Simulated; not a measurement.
HfH₂: input and output

input.yaml

```yaml
crystal:
  lattice:
    - [0.0, 3.372144, 3.372144]
    - [3.372144, 0.0, 3.372144]
    - [3.372144, 3.372144, 0.0]
  atoms:
    - { symbol: H, position: [0.625, 0.625, 0.625] }
    - { symbol: H, position: [0.125, 0.625, 0.625] }
    - { symbol: H, position: [0.625, 0.625, 0.125] }
    - { symbol: H, position: [0.625, 0.125, 0.625] }
    - { symbol: Hf, position: [0.0, 0.0, 0.0] }
    - { symbol: Hf, position: [0.25, 0.25, 0.25] }
  symmetry: { tolerance: 0.0003 }
kpoints:
  mp_grid: { grid: [9, 9, 9], shift: [0, 0, 0] }
  band_path:
    path:
      - [0.375, 0.375, 0.75]
      - [0.0, 0.0, 0.0]
      - [0.5, 0.5, 0.5]
      - [0.5, 0.25, 0.75]
      - [0.5, 0.0, 0.5]
    npoints: 13
magnetization:
  spin_polarized: false
scf:
  occupations: { method: fermi_dirac }
  lower_state_search: "off"
  max_iter: 200
hamiltonian:
  pseudopotentials: { kind: paw }
  xc: r2scan
basis:
  ecutwfc: 500
  fft_grid_basis: typed
output:
  forces: true
  stress: true
  eigenvalues: true
  bader: true
  populations: true
  elf: true
  write_potential: true
  volumetric_format: npy
  dos:
    e_range: [-12, 8]
    de: 0.05
    projected: { site_lists: { H: [H], Hf: [Hf] } }
checkpoint:
  read: saved_state
```

The saved state is an earlier solution for the same cell, perhaps on another mesh. 

Parts of the output:

```
Pseudopotentials: kind: paw
Pseudopotential: H, paw, valence charge 1, recommended cutoff 500 eV (meta_gga), H.paw
Pseudopotential: Hf, paw, valence charge 26, recommended cutoff 500 eV (meta_gga), Hf.paw
Functional definition: r2SCAN
  exchange = r2scan_x(k0 = k0, k1 = k1, a1 = a1)
  correlation = r2scan_c
Crystal: 6 atoms, lattice volume = 76.692 Å³
Basis set: ecut = 500 eV, 1917 PW (Γ), exchange–correlation on 144×144×144 points (64 copies of the dense FFT grid, shifted against one another)
Bands: 34, of which v1, the nominal top of the filled ones, is band 28 counted from 1 (27 counted from 0)
Symmetry: 48 space group operations
Space group: Fd-3m (ITA 227), of the structure as read, at distance tolerance 1.3e-3 Å
k-points: 35 of 729
Initial density: read from a saved state, or passed on in memory by an earlier SCF of this step, an earlier step, the calling program or the single point that the run made first
Functional: x = r2scan, c = r2scan; τ floored in thin density (d = 2e-4 eV/Å³)
SCF iter   1: F=-31523.4478 eV  Δρ=1.30e-3  dr2=1.58e-3  dr2_τ=1.61e-3
SCF iter   2: F=-31523.4485 eV  Δρ=7.74e-4  dr2=5.70e-4  dr2_τ=2.52e-5
SCF iter   3: F=-31523.4487 eV  Δρ=2.30e-4  dr2=3.52e-5  dr2_τ=2.39e-6
SCF iter   4: F=-31523.4487 eV  Δρ=1.33e-4  dr2=1.39e-5  dr2_τ=1.02e-6
SCF iter   5: F=-31523.4487 eV  Δρ=4.08e-5  dr2=9.47e-7  dr2_τ=7.51e-8
SCF iter   6: F=-31523.4487 eV  Δρ=1.19e-5  dr2=1.03e-7  dr2_τ=4.15e-9
SCF iter   7: F=-31523.4487 eV  Δρ=3.46e-6  dr2=8.25e-9  dr2_τ=1.34e-9
Free energy (F): -31523.4487 eV
Harris-Foulkes:  -31523.4487 eV  (|F-HF|=1.26e-8)
Internal energy: -31523.2295 eV  (E = F + TS)
E sigma→0 (E₀):  -31523.3391 eV
Entropy (-TS):   -0.2192 eV (-36.535 meV/atom)
Fermi energy:    10.9677 eV
--- Per-component energies (eV) ---
  E_band       = -415.1481
  E_kinetic    = 887.7496
  E_local      = -13436.4232  (includes V_loc(G=0)·N_el)
  E_nonlocal   = -2494.0826
  E_hartree    = 6189.8571
  E_xc         = -594.9135
  E_vxc        = -626.7765  (∫ρ·V_xc dr)
  E_paw        = -13903.8274  (= ΣΔE_a)
  E_vpaw       = 2843.2223  (= ΣTr[D̂ρ^β])
  E_aug_tail   = -0.0013  (compensation charges beyond the density's cutoff)
  E_vtau       = 31.4449  (kinetic-family band-sum trace: ∫τ·v_τ [+ j·A + Jᵃ·Aᵃ] dr)
  E_ewald      = -8172.2313
  E_core_change = 0.6430  (= ΣΔE_core)
  E_smearing   = -0.2192  (= −TS)
--- Stress (GPa, compression-positive) ---
      -12.0666       0.0000       0.0000
        0.0000     -12.0666       0.0000
        0.0000       0.0000     -12.0666
  P = ⅓ Tr σ = -12.0666 GPa (-120.666 kbar)
```

Absolute energies hang on the potentials; compare differences alone.

Origin: a known structure type with other elements, at an estimated volume, so it need not be a known compound. Caveats: many states at the Fermi level without spin polarisation, so a magnetic state may lie lower.

The run behind this (6 atoms in its input) needed 51 s (wall time) on one thread (processor not recorded). The program was a development build.
